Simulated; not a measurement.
The relaxed structure here is a generated cell of ZnSnN2: the first start was made by a random draw of sites in a space group, and the end was not matched to a known phase here, so it may be hypothetical.

The end point of a relaxation of ZnSnN2. Space group R-3m (No. 166). Method: PBEsol (plane waves to 420 eV, PAW, scalar-relativistic).

```cif
data_N2SnZn
_chemical_formula_sum 'N2 Sn1 Zn1'
_space_group_name_H-M_alt 'P 1'
_space_group_IT_number 1
_cell_length_a 3.72797
_cell_length_b 3.72797
_cell_length_c 3.72797
_cell_angle_alpha 76.684
_cell_angle_beta 76.684
_cell_angle_gamma 76.684
loop_
_space_group_symop_operation_xyz
  'x, y, z'
loop_
_atom_site_label
_atom_site_type_symbol
_atom_site_fract_x
_atom_site_fract_y
_atom_site_fract_z
_atom_site_occupancy
N1 N 0.73862 0.73862 0.73862 1
N2 N 0.26138 0.26138 0.26138 1
Sn1 Sn 0.00000 0.00000 0.00000 1
Zn1 Zn 0.50000 0.50000 0.50000 1
```

| Quantity | Result |
|---|---|
| Volume per atom | 12.05 Å³ |
| Band gap | no gap (metallic) |
| Density of states at the Fermi level | about 0.27 states/eV/atom (0.05 eV Fermi–Dirac broadening, 13×13×13 k-mesh) |
| Shortest distances | N–Zn 1.86 Å; N–Sn 2.04 Å; N–N 2.90 Å; Sn–Zn 2.97 Å |
| k-mesh | 13×13×13 |

Band energies at high-symmetry points (eV from the Fermi level; labels of this space group; no spin-orbit coupling), from −5 eV up to 4.4 eV:

```csv
point,energies
Γ,-3.41 -3.33 -2.26 -2.26 -1.28 -0.58 -0.58 0.69 0.69
T,-3.32 -3.32 -3.28 -3.28 2.31
H2,-4.18 -3.84 -1.08 -1.03 2.14
H0,-4.18 -3.84 -1.08 -1.03 2.14
L,-2.32 -1.72 -1.68 -1.52 2.24 3.59 4.05
S0,-4.91 -0.70 -0.62 -0.42 -0.25 2.52
S2,-4.91 -0.70 -0.62 -0.42 -0.25 2.52
F,-0.70 -0.50 -0.37 0.18 1.77
```

No spin polarisation in the result.

The run could not lose the symmetry of its start: the end is stationary, and may be a saddle point rather than a minimum.
